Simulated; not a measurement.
PbO2:
```xyz
6
Lattice="4.9985 0.0000 0.0000 0.0000 4.9985 0.0000 0.0000 0.0000 3.4105" Properties=species:S:1:pos:R:3 pbc="T T T"
Pb     0.0000     0.0000     0.0000
Pb     2.4993     2.4993     1.7052
O      1.5378     1.5378     0.0000
O      0.9615     4.0370     1.7052
O      3.4607     3.4607     0.0000
O      4.0370     0.9615     1.7052
```

Relaxed with PBEsol.

**Question.** Decompose the optical modes at the zone centre into irreducible representations, and say which are infrared and Raman allowed.

**Answer.** Point group 4/mmm: Γ_opt = A1g + A2g + A2u + B1g + 2B1u + B2g + Eg + 3Eu. Infrared: A2u, Eu. Raman: A1g, B1g, B2g, Eg.

**Question.** Assign frequencies (DFPT, the unnamed program at the PBEsol level (PAW)).

**Answer.** B1g 8, B1u 86, Eu 129, Eu 173, A2g 251, Eg 369, A2u 374, B1u 457, Eu 479, A1g 503, B2g 612 cm⁻¹.

Subscripts of B labels follow the axes of the standard setting.

Space group P4_2/mnm (rutile). The cell was relaxed with PBEsol under the symmetry of its start; of distortions, only those at the zone centre were tested. A small band overlap can be real or an error of a semilocal functional. As this level gives no gap, phonon frequencies hold no LO–TO term and depend on the k-mesh and smearing (Fermi–Dirac, 0.1 eV here). Spin–orbit coupling is left out wherever it is not named.

Potentials: the later of the program's two PAW sets.
